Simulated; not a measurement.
CaF$_{2}$:
```
CELL_PARAMETERS angstrom
      0.00000     2.72026     2.72026
      2.72026     0.00000     2.72026
      2.72026     2.72026     0.00000
ATOMIC_POSITIONS crystal
  Ca 0.00000 0.00000 0.00000
  F  0.75000 0.75000 0.75000
  F  0.25000 0.25000 0.25000
```

Relaxed with r²SCAN.

Problem. Give charges and volumes of the independent atoms from Bader basins, DFT-r²SCAN with PAW potentials.

Solution. 

| atom | Bader charge (e) | Bader volume (Å³) |
|---|---|---|
| Ca1 | +1.69 | 11.3 |
| F2 | -0.85 | 14.5 |

Space group Fm-3m (fluorite). The cell was relaxed with r²SCAN under the symmetry of its start.

Potentials: the earlier of the program's two PAW sets. The files were generated under PBE; for other functionals the program regenerates the frozen cores, and for LDA and PBEsol the local potential too.
